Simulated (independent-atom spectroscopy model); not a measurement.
## X-ray reflectivity of AlN / Si

Model calculation of the specular X-ray reflectivity by Parratt recursion with Névot-Croce roughness and Henke factors; no beam divergence or background; θ is the grazing angle of incidence, not 2θ. Photon energy 8047.8 eV; layers from the top.

```
layer  density (g/cm³)  thickness (nm)  roughness of its top (nm)
  AlN             3.02            2.31                       0.66
   Si             2.33       substrate                       0.34
```

(θ (°), log₁₀ R): (0.100, -0.01), (0.150, -0.01), (0.200, -0.03), (0.250, -0.81), (0.300, -1.34), (0.350, -1.68), (0.400, -1.95), (0.450, -2.17), (0.500, -2.36), (0.550, -2.53), (0.600, -2.69), (0.650, -2.84), (0.700, -2.97), (0.750, -3.10), (0.800, -3.23), (0.850, -3.36), (0.900, -3.48), (0.950, -3.61), (1.000, -3.73), (1.050, -3.85), (1.100, -3.98), (1.150, -4.11), (1.200, -4.24), (1.250, -4.38), (1.300, -4.52), (1.350, -4.66), (1.400, -4.81), (1.450, -4.97), (1.500, -5.14), (1.550, -5.32), (1.600, -5.51), (1.650, -5.71), (1.700, -5.93), (1.750, -6.18), (1.800, -6.45), (1.850, -6.74), (1.900, -7.04), (1.950, -7.24), (2.000, -7.26), (2.050, -7.16), (2.100, -7.05), (2.150, -6.96), (2.200, -6.90), (2.250, -6.87), (2.300, -6.85), (2.350, -6.85), (2.400, -6.86), (2.450, -6.88), (2.500, -6.92), (2.550, -6.96), (2.600, -7.01), (2.650, -7.07), (2.700, -7.13), (2.750, -7.20), (2.800, -7.27), (2.850, -7.35), (2.900, -7.43), (2.950, -7.51), (3.000, -7.60), (3.050, -7.69)

The reflectivity stays below one half from 0.25° on. Away from its ends the grid shows 1 minimum deeper than 0.02 in log₁₀ R, and log₁₀ R is -7.7 at 3.05°.
